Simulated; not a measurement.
CuAu-type PaPd

Computed with an electronic-structure code (plane waves, PAW, 420 eV cutoff): PBEsol, scalar-relativistic, collinear spin, 10×10×8 k-mesh, Gaussian smearing of 0.05 eV; PAW files: the program's generated set soft_2.

```
CELL_PARAMETERS angstrom
3.07196 0.00000 0.00000
0.00000 3.07196 0.00000
0.00000 0.00000 4.18687
ATOMIC_POSITIONS crystal
Pa 0.00000 0.00000 0.00000
Pd 0.50000 0.50000 0.50000
```

The cell came from substitution into a structure type; no database entry of this phase was matched, which doesn't show that none exists.

Magnetic state: non-magnetic, site spin moments none.

Cell and atoms are those of this level's equilibrium.

Path: Γ–X–M–Γ–Z–R–A–Z | X–R | M–A, with Γ = (0.000, 0.000, 0.000), X = (0.000, 0.500, 0.000), M = (0.500, 0.500, 0.000), Z = (0.000, 0.000, 0.500), R = (0.000, 0.500, 0.500), A = (0.500, 0.500, 0.500) in reciprocal vectors of the calculation's cell.

Problem. Is it a metal or an insulator, and if it has a gap, where are the band edges on this path?

Solution. A metal: bands cross the Fermi level.

Bands as a text map, energy in eV from the Fermi level (dashes), each leg drawn with the same width, + spin up, o spin down, # both:
```
  4.86 |          #      #        #   #   ##          #         ###  ##    
  4.57 |     #      # # #        #            #         #      ##  ##      
  4.29 |  #      #   # #           #####                 #     #           
  4.00 |          #  ##                ###            ###     #    #       
  3.71 |      # #    # #   #      #   #  #  #          #     #             
  3.43 |            #   # #               ## #             ###    # #      
  3.14 |   ### # #  #    #         # #      #         # # #      #         
  2.86 |      ##   #    # #         #        #         # ####   #    #     
  2.57 |   ##  ##  #     ##             #  ####      #    #########        
  2.29 |  #   # # #        #        #######    ##   #   ##     #      #    
  2.00 |    ############         ### #       ##  #####    #####    ########
  1.71 |######## #  ##### ############## ####  ###### # ###################
  1.43 |    #     ########             ##      ##   ####     ##    ####    
  1.14 | ###     ###     ####   ###############      #####     ####    ##  
  0.86 |######### #       #########   ### ############### ##### ###      ##
  0.57 | #### ######     # ##   ############### #  # ##############        
  0.29 |#####    #  ## #########       # #####   ##  ##        # ##  ######
  0.00 |#--###-----######-##-#-#------------------------------#-#--###-----
 -0.29 |  # ### # ##  #  #      #             #     #       #####  #  #    
 -0.57 |##     ####### #    ###           ###  #      ##  ###    ## #  #   
 -0.86 |     #   #             # #    #  # ######  #         ######  #     
 -1.14 |      # ##              # #     # #   # ##   # #   ##         # #  
 -1.43 |       #      # #        ### # #         ##     # #  #     ########
 -1.71 |             # #           ###   #        ##    ##             #  #
 -2.00 |        #                     # #      #    #       #              
 -2.29 |##          #    #  #########  #         # # ##### #            #  
 -2.57 |  ##   #   #    # ##         ##         #       # #                
 -2.86 |    ####                  #######       #  #   ####              # 
        Γ      X      M      Γ      Z      R      A      ZX       RM      A
```

The calculation's cell holds 31 valence electrons, an odd number. Without magnetic order each band takes two, so one stays part-filled and the crystal must be a metal. (Only strong correlation, outside this picture, could make a Mott insulator of it.)

Spin–orbit coupling, which matters for such heavy elements, is left out. The run wasn't fully tested for a lower electronic state. The starting moments died out; a magnetic state reached from other starts isn't excluded.

Cost: the run behind this (2 atoms in its input, 2 SCF iterations) took 22 s on 4 threads (processor not recorded). The program was a development build.
